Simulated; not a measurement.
Ta₅Si₃ in space group I4/mcm (No. 140; Si on 4a, Ta on 16l, Si on 8h, Ta on 4c) under volume change, DFT-LDA with PAW potentials, shape and atoms relaxed at each volume.

| V (Å³/atom) | E − E(relaxed) (meV/atom) | P (GPa) |
|---|---|---|
| 13.931 | 108.1 | 27.25 |
| 14.391 | 45.5 | 16.73 |
| 14.850 | 10.8 | 7.72 |
| 15.309 | 0.0 | 0.00 |
| 15.768 | 9.7 | -6.61 |
| 16.228 | 37.0 | -12.26 |
| 16.687 | 79.2 | -17.08 |

**Question.** What does a third-order Birch–Murnaghan fit give for V₀, B₀ and B′?

**Answer.** V₀ = 15.31 Å³/atom, B₀ = 237 GPa, B′ = 4.2.

The workflow started from an entry of the Crystallography Open Database (COD). Whether it is the stable phase at ambient conditions was not checked. Symmetry was held in the LDA relaxation; whether a distortion lowers the energy is not shown. No spin polarisation was allowed. Spin–orbit coupling is left out wherever it is not named.

Potentials: the later of the program's two PAW sets.
